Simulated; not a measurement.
SnPbSe2 in space group R-3m (No. 166; Sn on 3b, Pb on 3a, Se on 6c) under volume change, plane-wave PAW r²SCAN, shape and atoms relaxed at each volume. Gaps are read on an 8×8×8 k-mesh without spin–orbit coupling. The gap closes and reopens under compression, which suggests a band inversion; bands may then cross between mesh points, so the gaps at the two smallest volumes may not be true gaps.

| V (Å³/atom) | E − E(relaxed) (meV/atom) | P (GPa) | gap on the k-mesh (eV) |
|---|---|---|---|
| 25.838 | 42.7 | 5.87 | 0.29 |
| 26.690 | ___ | ___ | 0.14 |
| 27.541 | 4.3 | 1.59 | 0.00 |
| 28.393 | 0.0 | 0.00 | 0.10 |
| 29.245 | 3.9 | -1.44 | 0.21 |
| 30.097 | ___ | ___ | ___ |
| 30.949 | 32.0 | -3.72 | 0.40 |

Task: Complete the blanks.

Result: 
- 26.690, E − E(relaxed) (meV/atom): 17.8
- 26.690, P (GPa): 3.56
- 30.097, E − E(relaxed) (meV/atom): 14.9
- 30.097, P (GPa): -2.67
- 30.097, gap on the k-mesh (eV): 0.31

Task: What does a third-order Birch–Murnaghan fit give for V₀, B₀ and B′?

Result: V₀ = 28.37 Å³/atom, B₀ = 51.3 GPa, B′ = 4.2.

The first step of the workflow began from a Materials Project structure, measured or hypothetical; the Crystallography Open Database copy checked does not list it. With Sn and Pb taken as one species the cell has the higher symmetry Fm-3m, so it may be an ordered model of a mixed-site phase. Whether it is the stable phase at ambient conditions was not checked. Symmetry was held in the r²SCAN relaxation; phonons at Γ show imaginary modes (up to 49i cm⁻¹), so this structure is not a minimum and would distort if the symmetry were released. Spin–orbit coupling is left out wherever it is not named.

Potentials: the later of the program's two PAW sets.
